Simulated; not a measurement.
Notes on YbHC$_{2}$

```xyz
8
Lattice="5.7776 0.0000 0.0000 0.0000 3.5237 0.0000 -1.3891 0.0000 3.9666" Properties=species:S:1:pos:R:3 pbc="T T T"
C     2.2503    2.6427    2.9948
C     2.1383    0.8809    0.9718
Yb    0.6484    2.6427    1.3129
Yb    3.7402    0.8809    2.6537
C    -0.7359    2.6427    3.0582
C     5.1244    0.8809    0.9084
H     1.9902    2.6427    3.9190
H     2.3984    0.8809    0.0476
```

Single point with PBE, collinear spin. Cutoff 420 eV, PAW datasets, 4×5×5 Γ-centred k mesh, fermi-dirac filling (width 0.1 eV).

The state carries no moments; the state need not be the lowest.

Forces: The largest is on H7 (and as large on other atoms): 6.87 eV/Å, components (-1.84, 0.00, 6.62). It makes 180° with the line to a nearest neighbour, C1 at 0.96 Å, pointing away from it.
Electronic structure: It is a metal, with about 5.8 states/eV a cell as the mean within 0.25 eV of the Fermi level, mostly C p (53 %) and Yb f (29 %).
Formation energy: 1.51 eV an atom against the elements' usual phases (free molecules for gases, crystals otherwise, with no correction for O₂ or N₂), so at this geometry it isn't bound against them. Relaxing would lower it.
Stress: The pressure is 24.6 GPa (compression positive), so with the atoms held at these fractions the cell would first expand; the forces are large, so a full relaxation may end otherwise. The principal stresses 9.6, 22.8, 41.4 GPa differ, so its shape would change too.

Origin: a known structure type with other elements, at an estimated volume, so it need not be a known compound. Caveats: the input typed no starting moments; the k mesh is coarse if the cell is a metal; atoms or cell far from equilibrium; f levels without a U or exact exchange are poorly placed.

The run behind this (8 atoms in its input) took 82 s of wall time on one thread (processor not recorded). The program was a development build.
